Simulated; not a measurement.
AlV in space group Cmmm (No. 65; Al on 2a, V on 2c) at seven volumes, r²SCAN in a plane-wave PAW code, shape and atoms relaxed at each. One row is withheld.

```json
[
 {"V (Å³/atom)": "12.763", "P (GPa)": "17.50"},
 {"V (Å³/atom)": "13.184", "P (GPa)": "10.76"},
 {"V (Å³/atom)": "13.605", "P (GPa)": "4.98"},
 {"V (Å³/atom)": "14.026", "P (GPa)": "0.00"},
 {"V (Å³/atom)": "14.446", "P (GPa)": "-4.29"},
 {"V (Å³/atom)": "14.867", "P (GPa)": "-7.98"},
 {"V (Å³/atom)": "15.288", "P (GPa)": "?"}
]
```

Problem. Fit the shown pressures and predict the withheld one.

Solution. Third-order Birch–Murnaghan: P = (3/2)B₀(x^(7/2) − x^(5/2))[1 + (3/4)(B′ − 4)(x − 1)] with x = (V₀/V)^(2/3). Least squares on the six rows gives V₀ = 14.026 Å³/atom, B₀ = 153.8 GPa, B′ = 3.97. At V = 15.288, x = 0.9442 and P = -11.17 GPa. The run itself gave -11.16 GPa.

The workflow started from a Materials Project entry (that database holds measured and hypothetical structures alike); the Crystallography Open Database copy checked does not list it. With Al and V taken as one species the relaxed cell has the higher symmetry Fmmm, so it may be an ordered model of a mixed-site phase. Its standing as an ambient phase is unchecked. The r²SCAN relaxation kept the symmetry of its start; whether a distortion lowers the energy is not shown. The run is not spin-polarised.

Potentials: the later of the program's two PAW sets.
